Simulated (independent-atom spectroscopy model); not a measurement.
**X-ray reflectivity of CuO / GaN**

Calculated: specular X-ray reflectivity by Parratt recursion with Névot-Croce roughness and Henke factors; no beam divergence or background; θ is the grazing angle of incidence, not 2θ. Photon energy 8047.8 eV; layers from the top.

```
layer  density (g/cm³)  thickness (nm)  roughness of its top (nm)
  CuO             6.03            2.26                       0.44
  GaN             6.15       substrate                       0.18
```

```tsv
θ (°)	log₁₀ R
0.1	-0.01
0.15	-0.01
0.2	-0.01
0.25	-0.02
0.3	-0.04
0.35	-0.49
0.4	-1.06
0.45	-1.41
0.5	-1.68
0.55	-1.91
0.6	-2.11
0.65	-2.29
0.7	-2.45
0.75	-2.60
0.8	-2.74
0.85	-2.88
0.9	-3.00
0.95	-3.12
1	-3.23
1.05	-3.34
1.1	-3.44
1.15	-3.54
1.2	-3.64
1.25	-3.73
1.3	-3.83
1.35	-3.91
1.4	-4.00
1.45	-4.08
1.5	-4.17
1.55	-4.25
1.6	-4.33
1.65	-4.41
1.7	-4.48
1.75	-4.56
1.8	-4.64
1.85	-4.72
1.9	-4.79
1.95	-4.87
2	-4.94
2.05	-5.02
2.1	-5.10
2.15	-5.18
2.2	-5.25
2.25	-5.33
2.3	-5.41
2.35	-5.49
2.4	-5.57
2.45	-5.66
2.5	-5.74
2.55	-5.82
```

The reflectivity stays below one half from 0.35° on. Away from its ends the grid shows no minima deeper than 0.02 in log₁₀ R, and log₁₀ R is -5.8 at 2.55°.
